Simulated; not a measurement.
RuSi (CsCl type)

```
CELL_PARAMETERS angstrom
      5.78688     0.00000     0.00000
      0.00000     2.89344     0.00000
      0.00000     0.00000     2.89344
ATOMIC_POSITIONS crystal
  Si 0.25000 0.50000 0.50000
  Si 0.75000 0.50000 0.50000
  Ru 0.00000 0.00000 0.00000
  Ru 0.50000 0.00000 0.00000
```

A phonon eigenvector at X = (0.5, 0.0, 0.0) is frozen into this cell: atom i moves by Q times the vector below, so Q is the largest atomic displacement, in Å. The cell is held. It is one choice among 2 degenerate patterns. (q is in reciprocal vectors of the primitive cell; the cell shown is doubled to hold the pattern.)

```tsv
atom	x	y	z
Ru3	0.000	0.000	1.000
Ru4	0.000	0.000	-1.000
```

Atoms not listed stay in place.

All values below come from LDA (plane waves to 420 eV, PAW, scalar-relativistic). k mesh 8×16×16 (Γ-centred), Fermi-Dirac smearing 0.05 eV. The energy includes the smearing's −TS. With partly filled bands, energies and forces of such displacements shift with the k mesh and the smearing. RuSi is run without spin polarisation. RuSi was relaxed with its symmetry unable to fall. This structure of RuSi comes from the Materials Project and wasn't matched to a measured cell, so whether it has been observed is unchecked; the measured ambient cells at hand have space group No. 198. ΔE is measured from the undisplaced structure.

```
Q (Å)   ΔE (meV/cell)
------  -------------
-0.280            509
-0.187            217
-0.093             50
0.000               0
0.093              50
0.187             217
0.280             509
```

Problem. Which DFPT wavenumber at X = (0.5, 0.0, 0.0) belongs to this mode?
A. 268 cm⁻¹
B. 491 cm⁻¹
C. 290 cm⁻¹
D. 116 cm⁻¹

Solution. D, 116 cm⁻¹. The curvature of the scan gives 120 cm⁻¹

(For displaced atoms, the force is minus the slope of the energy, and its curvature is a force constant, which sets phonon frequencies.)
